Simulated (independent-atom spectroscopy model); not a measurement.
## Angle-resolved photoemission from 1.6 nm NbN on SiO₂

Calculated: angle-resolved photoelectron peak ratio of a uniform film on a substrate, with effective attenuation lengths from TPP-2M inelastic mean free paths (nominal band gaps) corrected for elastic scattering by the single-scattering albedo, Dirac-Hartree-Slater cross sections, magic-angle geometry in the dipole approximation. Angles are from the surface normal. Film NbN (8.25 g/cm³) on SiO₂ (2.2 g/cm³), photon energy 1486.7 eV, peaks Nb 3p3/2 (film) and O 1s (substrate).

Attenuation lengths: 1.46 nm for the film peak in the film, 1.27 nm for the substrate peak in the film and 2.59 nm in the substrate.

The ratio is R = R∞·[1 − exp(−d/(L_f cos θ))]/exp(−d/(L_s cos θ)), with L_f and L_s the first two lengths and R∞ = 1.136 the ratio of the bulk signals, which holds the third.

```
emission angle (°)  film/substrate ratio
                 0                  2.66
                10                  2.73
                20                  2.98
                30                  3.48
                40                  4.46
                45                  5.30
                50                  6.58
                55                  8.68
```
